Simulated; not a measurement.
An input for a plane-wave PAW code:

```yaml
crystal:
  lattice:
    - [2.1245115976, 1.226587343, 7.4238115077]
    - [-2.1245115976, 1.226587343, 7.4238115077]
    - [0.0, -2.4531746854, 7.4238115078]
  atoms:
    - { symbol: Ca, position: [0.2285873952, 0.2285873952, 0.2285873952] }
    - { symbol: Ca, position: [0.7714126048, 0.7714126048, 0.7714126048] }
    - { symbol: P, position: [0.5, 0.5, 0.5] }
    - { symbol: At, position: [0.0, 0.0, 0.0] }
basis:
  ecutwfc: 600
  ecutrho_ratio: 5
kpoints:
  mp_grid: { grid: [6, 6, 6] }
  band_path:
    path:
      - [[0.0, 0.0, 0.0], [0.5, 0.5, 0.5], [0.81513415, 0.18486585, 0.5]]
      - [[0.5, -0.18486585, 0.18486585], [0.5, 0.0, 0.0], [0.0, 0.0, 0.0], [0.34243292, -0.34243292, 0.0]]
      - [[0.65756708, 0.0, 0.34243292], [0.5, 0.0, 0.5], [0.0, 0.0, 0.0]]
    npoints: 14
hamiltonian:
  xc: lda
scf:
  occupations: { method: gaussian, width: 0.05 }
  n_extra_bands: 16
output:
  forces: true
  stress: true
  eigenvalues: true
  populations: true
  dos: { projected: true, de: 0.02, nscf_kmesh: { grid: [9, 9, 9] } }
  bader: false
```

The structure was built from a prototype; whether the compound forms in it isn't claimed.

The output:

```
Warning: basis.ecutwfc = 600 eV is below the records' recommended 620 eV, and the density's cutoff is lower with it unless basis.ecutrho_ratio is high enough to keep the records' density cutoff: compare with a run at a higher cutoff
scf.n_extra_bands = 16 over 25 filled bands (N_el = 50.0): the run solves 41 bands
Pseudopotentials: kind: paw
Pseudopotential: Ca, paw, valence charge 10, recommended cutoff 420 eV (normal), Ca.paw
Pseudopotential: P, paw, valence charge 5, recommended cutoff 420 eV (normal), P.paw
Pseudopotential: At, paw, valence charge 25, recommended cutoff 620 eV (normal), At.paw
Crystal: 4 atoms, lattice volume = 116.074 Å³
Basis set: ecut = 600 eV, 3905 PW (Γ), FFT grids on a1−a3, a2−a3, a3
Bands: 41, of which v1, the nominal top of the filled ones, is band 25 counted from 1 (24 counted from 0)
Symmetry: 12 space group operations
Space group: R-3m (ITA 166), of the structure as read, at distance tolerance 4.9e-5 Å
k-points: 32 of 216
Initial density: superposition of atomic densities (chi_scale 0.1, normalization cell, long waves kept (reshape's long-wave potential 0.15 eV rms))
Initial wavefunctions: pseudopotential atomic-orbital guess
Functional: x = slater, c = lda
```

```
SCF iter   1: F=—  HF=-21711.547391 eV  |F-HF|=—  |Δ(HF+E_count)|=         —  Δρ=8.57e-2  dr2=5.26e1  ethr=3.10e-3  ⟨swp⟩=8.4  Hψ=7355  notcnv=0  defer=63
SCF iter   2: F=—  HF=-21705.709558 eV  |F-HF|=—  |Δ(HF+E_count)|=    5.84e0  Δρ=3.00e-2  dr2=7.39e0  ethr=3.10e-3  ⟨swp⟩=3.2  Hψ=2674  notcnv=0  defer=260
SCF iter   3: F=—  HF=-21704.268877 eV  |F-HF|=—  |Δ(HF+E_count)|=    1.44e0  Δρ=1.48e-2  dr2=1.85e0  ethr=3.10e-3  ⟨swp⟩=3.2  Hψ=2050  notcnv=0  defer=267
SCF iter   4: F=—  HF=-21703.722840 eV  |F-HF|=—  |Δ(HF+E_count)|=   5.46e-1  Δρ=6.71e-3  dr2=4.85e-1  ethr=3.10e-3  ⟨swp⟩=3.0  Hψ=1903  notcnv=0  defer=268
SCF iter   5: F=—  HF=-21703.550871 eV  |F-HF|=—  |Δ(HF+E_count)|=   1.72e-1  Δρ=3.28e-3  dr2=4.93e-2  ethr=9.70e-4  ⟨swp⟩=3.9  Hψ=1915  notcnv=0  defer=267
SCF iter   6: F=—  HF=-21703.536948 eV  |F-HF|=—  |Δ(HF+E_count)|=   1.39e-2  Δρ=1.19e-3  dr2=1.15e-2  ethr=9.86e-5  ⟨swp⟩=2.9  Hψ=1874  notcnv=0  defer=279
SCF iter   7: F=—  HF=-21703.532679 eV  |F-HF|=—  |Δ(HF+E_count)|=   4.27e-3  Δρ=3.00e-4  dr2=5.87e-4  ethr=2.31e-5  ⟨swp⟩=2.5  Hψ=1482  notcnv=0  defer=279
SCF iter   8: F=—  HF=-21703.532480 eV  |F-HF|=—  |Δ(HF+E_count)|=   1.98e-4  Δρ=9.21e-5  dr2=5.55e-5  ethr=1.17e-6  ⟨swp⟩=2.1  Hψ=1309  notcnv=0  defer=279
SCF iter   9: F=—  HF=-21703.532336 eV  |F-HF|=—  |Δ(HF+E_count)|=   1.45e-4  Δρ=2.14e-5  dr2=8.63e-7  ethr=1.11e-7  ⟨swp⟩=2.1  Hψ=1458  notcnv=0  defer=279
SCF iter  10: F=-21703.532335 eV  HF=-21703.532335 eV  |F-HF|=8.22e-10  |Δ(HF+E_count)|=   1.45e-7  Δρ=4.43e-6  dr2=1.68e-8  ethr=2.00e-10  ⟨swp⟩=16.8  Hψ=10121  notcnv=0
```

```
SCF 1 converged in 10 iterations: F = -21703.532335 eV  dr2 = 1.68e-8
NSCF: frozen V_eff on 101 k-points
NSCF: frozen V_eff on 85 k-points
SCF converged after 10 iterations
Free energy (F): -21703.532335 eV
E sigma→0 (E₀):  -21703.532335 eV
Fermi energy:    8.238967 eV
--- Forces (eV/Å), atoms counted from 1 ---
  atom   1  Ca     0.00000000     0.00000000     0.00005005
  atom   2  Ca     0.00000000     0.00000000    -0.00005005
  atom   3  P      0.00000000     0.00000000     0.00000000
  atom   4  At     0.00000000     0.00000000     0.00000000
--- Stress (GPa, compression-positive) ---
       -0.761425       0.000000       0.000000
        0.000000      -0.761425       0.000000
        0.000000       0.000000      -0.763924
  P = ⅓ Tr σ = -0.7623 GPa (-7.623 kbar)
--- Löwdin populations: 4 sites ---
  site symbol       q [e]
     0     Ca      8.4954
     1     Ca      8.4954
     2      P      6.7632
     3     At     25.5847
```

In short (LDA): pressure -0.8 GPa, gap on the mesh 1.49 eV.

Semilocal functionals underestimate band gaps, commonly by a third or more. Spin–orbit coupling, which matters for such heavy elements, is left out. The cutoff lies a little under the one recommended for one of the datasets.

Cost: the LDA single point behind this (4 atoms in its input) took 26 s on 4 threads (processor not recorded). The program was a development build.
